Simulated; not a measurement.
**Calculated with an electronic-structure code: SrAgTe, settings compared**

input.yaml:

```yaml
crystal:
  lattice:
    - [4.746365, 0.0, 0.0]
    - [-2.373182, 4.110477, 0.0]
    - [0.0, 0.0, 8.859737]
  atoms:
    - { symbol: Te, position: [0.3333, 0.6667, 0.25] }
    - { symbol: Te, position: [0.6666, 0.3333, 0.75] }
    - { symbol: Sr, position: [0.0, 0.0, 0.0] }
    - { symbol: Sr, position: [0.0, 0.0, 0.5] }
    - { symbol: Ag, position: [0.3333, 0.6667, 0.75] }
    - { symbol: Ag, position: [0.6666, 0.3333, 0.25] }
  symmetry: { tolerance: 0.0003 }
kpoints:
  mp_grid: { grid: [5, 5, 2], shift: [0, 0, 0] }
magnetization:
  spin_polarized: false
scf:
  occupations: { method: fermi_dirac }
hamiltonian:
  pseudopotentials: { kind: paw }
  xc: pbe
basis:
  ecutwfc: 420
output:
  forces: true
  stress: true
  eigenvalues: true
  write_density: true
  write_potential: true
  elf: true
  volumetric_format: npy
relax:
  max_steps: 40
  cell: {}
```

The command:

```bash
dft run input.yaml --threads 1 --pin off --max-ram 2560MiB --backend cpu --events-out ev --progress --plain --runs-dir out
```

Origin of the cell: a known structure type with other elements, at an estimated volume, so it need not be a known compound.

The smearing width isn't typed, so it takes its default of 0.1 eV.

Output of this run (shortened):

```
Warning: the atoms were moved onto the symmetric positions of the space group found under crystal.symmetry.tolerance 3.0e-4 (fractional; no operation is sought that the atoms, as they stand i […]
Pseudopotentials: kind: paw
Pseudopotential: Te, paw, valence charge 16, recommended cutoff 420 eV (normal), Te.paw
Pseudopotential: Sr, paw, valence charge 10, recommended cutoff 420 eV (normal), Sr.paw
Pseudopotential: Ag, paw, valence charge 19, recommended cutoff 420 eV (normal), Ag.paw
Functional definition: PBE
  exchange = pbe_x(kappa = kappa, mu = beta*pi^2/3)
  correlation = pbe_c(beta = beta)
Crystal: 6 atoms, lattice volume = 172.852 Å³
Basis set: ecut = 420 eV, 3371 PW (Γ), exchange–correlation on 64×64×120 points (8 copies of the dense FFT grid, shifted against one another)
Bands: 54, of which v1, the nominal top of the filled ones, is band 45 counted from 1 (44 counted from 0)
Symmetry: 24 space group operations
[… 8 lines left out …]
Initial density: superposition of atomic densities (neutral atoms: chi_scale 0, normalization atom), corrected by the library's trained network
Functional: x = pbe(κ = 0.804, μ = 0.219515), c = pbe(β = 0.066725)
SCF iter   1: F=—  HF=-36233.597532 eV  Δρ=3.37e-3  dr2=4.81e-2  defer=2
SCF iter   2: F=—  HF=-36233.596095 eV  Δρ=2.32e-3  dr2=2.63e-2  defer=2
SCF iter   3: F=—  HF=-36233.590115 eV  Δρ=8.23e-4  dr2=1.53e-3  defer=2
SCF iter   4: F=—  HF=-36233.589949 eV  Δρ=4.01e-4  dr2=3.76e-4  defer=2
SCF iter   5: F=—  HF=-36233.589912 eV  Δρ=2.35e-4  dr2=1.29e-4  defer=2
SCF iter   6: F=—  HF=-36233.589895 eV  Δρ=5.32e-5  dr2=1.16e-5  defer=2
SCF iter   7: F=—  HF=-36233.589832 eV  Δρ=2.46e-5  dr2=2.02e-6  defer=2
SCF iter   8: F=—  HF=-36233.589832 eV  Δρ=1.35e-5  dr2=5.77e-7  defer=2
SCF iter   9: F=-36233.589831 eV  HF=-36233.589831 eV  Δρ=3.26e-6  dr2=4.91e-8
relax step   1: F+E_penalty+E_count = -36233.589831 eV  Δ(F+E_penalty+E_count) = +0.000e0 eV  max|allowed force component| = 3.392e-17 eV/Å  Δτ_max = 0.0000 Å  P = +1.881 GPa  Ω = 172.852 Å³ […]
relax step   2: F+E_penalty+E_count = -36233.687523 eV  Δ(F+E_penalty+E_count) = -9.769e-2 eV  max|allowed force component| = 2.313e-17 eV/Å  Δτ_max = 0.0000 Å  P = +0.279 GPa  Ω = 180.004 Å³ […]
relax step   3: F+E_penalty+E_count = -36233.748480 eV  Δ(F+E_penalty+E_count) = -6.096e-2 eV  max|allowed force component| = 4.414e-17 eV/Å  Δτ_max = 0.0000 Å  P = -0.282 GPa  Ω = 182.511 Å³ […]
relax step   4: F+E_penalty+E_count = -36233.756963 eV  Δ(F+E_penalty+E_count) = -8.483e-3 eV  max|allowed force component| = 8.900e-17 eV/Å  Δτ_max = 0.0000 Å  P = -0.296 GPa  Ω = 181.412 Å³ […]
relax step   5: F+E_penalty+E_count = -36233.760528 eV  Δ(F+E_penalty+E_count) = -3.565e-3 eV  max|allowed force component| = 5.011e-17 eV/Å  Δτ_max = 0.0000 Å  P = +0.068 GPa  Ω = 179.581 Å³ […]
relax step   6: F+E_penalty+E_count = -36233.760558 eV  Δ(F+E_penalty+E_count) = -3.008e-5 eV  max|allowed force component| = 3.679e-17 eV/Å  Δτ_max = 0.0000 Å  P = +0.005 GPa  Ω = 179.974 Å³ […]
relax step   7: F+E_penalty+E_count = -36233.761574 eV  Δ(F+E_penalty+E_count) = -1.016e-3 eV  max|allowed force component| = 3.679e-17 eV/Å  Δτ_max = 0.0000 Å  P = -0.001 GPa  Ω = 179.974 Å³  stress off target by 9.64e-4 GPa […]
SCF 7 converged in 6 iterations: F = -36233.761574 eV  dr2 = 2.22e-11
basis re-selected at this cell: Δ(F+E_penalty+E_count) = -1.016e-3 eV, ΔP = -0.005 GPa vs the last step (what re-selecting the basis moved, of the pressure what is left beyond the Pulay corre […]
SCF converged after 6 iterations
Free energy (F): -36233.761574 eV
Harris-Foulkes:  -36233.761574 eV  (|F-HF|=1.46e-11)
Internal energy: -36233.648589 eV  (E = F + TS)
E sigma→0 (E₀):  -36233.705081 eV
Entropy (-TS):   -0.112985 eV (-18.831 meV/atom)
Fermi energy:    10.776664 eV
--- Per-component energies (eV) ---
  E_band       = -1404.769147
  E_kinetic    = 1906.114914
  E_local      = -10413.447197  (includes V_loc(G=0)·N_el)
  E_nonlocal   = -57.240568
  E_hartree    = 4914.378056
  E_xc         = -964.813679
  E_vxc        = -1001.938360  (∫ρ·V_xc dr)
  E_paw        = -22519.332199  (= ΣΔE_a)
  E_vpaw       = -1667.014195  (= ΣTr[D̂ρ^β])
  E_aug_tail   = 0.000283  (compensation charges beyond the density's cutoff)
  E_ewald      = -9099.308199
  E_smearing   = -0.112985  (= −TS)
  Σ components = -36233.761574   (vs F -36233.761574, Δ=0.00e0)
--- Forces (eV/Å), atoms counted from 1 ---
  atom   1  Te    -0.000000    -0.000000    -0.000000
  atom   2  Te     0.000000     0.000000     0.000000
  atom   3  Sr     0.000000     0.000000    -0.000000
  atom   4  Sr    -0.000000     0.000000     0.000000
  atom   5  Ag    -0.000000    -0.000000    -0.000000
  atom   6  Ag     0.000000     0.000000     0.000000
  max |Σ_I F_I| component: 1.01e-17 eV/Å
--- Stress (GPa, compression-positive) ---
       -0.000964       0.000000       0.000000
        0.000000      -0.000964       0.000000
        0.000000       0.000000      -0.000432
  P = ⅓ Tr σ = -0.0008 GPa (-0.008 kbar)
--- Relaxed structure (6 steps of the walk, 6 accepted, 1 SCFs on fresh bases) ---
  F+E_penalty+E_count = -36233.761574 eV   max|allowed force component| = 3.679e-17 eV/Å   (the final SCF, on the basis selected at the relaxed cell)
  cell:  # Å, volume = 179.9741 Å³
    - [5.030189, -3.059e-7, 0.0]
    - [-2.515094, 4.356272, -1.002e-18]
    - [0.0, -2.160e-18, 8.213169]
  atoms:
    - { symbol: Te, position: [0.333333, 0.666667, 0.250000] }
    - { symbol: Te, position: [0.666667, 0.333333, 0.750000] }
    - { symbol: Sr, position: [-1.696e-17, 0.0, 0.0] }
    - { symbol: Sr, position: [-1.696e-17, 0.0, 0.500000] }
    - { symbol: Ag, position: [0.333333, 0.666667, 0.750000] }
    - { symbol: Ag, position: [0.666667, 0.333333, 0.250000] }
```

The same input was run again with these changes:

1. `relax.f_tol` default → 0.02; `relax.max_displacement` default → 0.1; `scf.occupations.method` fermi_dirac → cold; `scf.occupations.width` default → 0.001
2. `hamiltonian.pseudopotentials` { kind: paw } → { kind: nc }; `magnetization` { spin_polarized: false } → { noncollinear: true, spin_orbit: true }; typed moments: none
3. `kpoints.mp_grid.shift` [0, 0, 0] → [0.5, 0.5, 0.5]; `scf.lower_state_search` default → standard
4. `crystal.lattice` scaled; `scf.max_iter` default → 100

```
 run            end  SCF iterations  volume (Å³/atom)  max force component (eV/Å)  moment (μB)  ΔE(σ→0) (meV/atom)
base      converged              45             30.00                       0.000            –                   0
   1      converged              55             30.05                       0.000            –               -0.28
   2  input refused               0                 –                           –            –                   –
   3      converged              78             29.76                       0.003            –              -25.51
   4      converged             157             30.00                       0.000            –                   –
```

Energies are compared only where functional, datasets, charge and starting cell are the same.

Caveats of the base run: no spin-orbit coupling, though heavy elements are present; the k mesh is coarse if the cell is a metal; the relaxation held the start's symmetry, so the end may be a saddle point.

Run 3: the end state was compared with a single point and may differ; the k mesh keeps only part of the crystal's symmetry.

The base run ran for 34 s of wall time on 1 CPU thread(s) of a shared host, from the program's own first density.
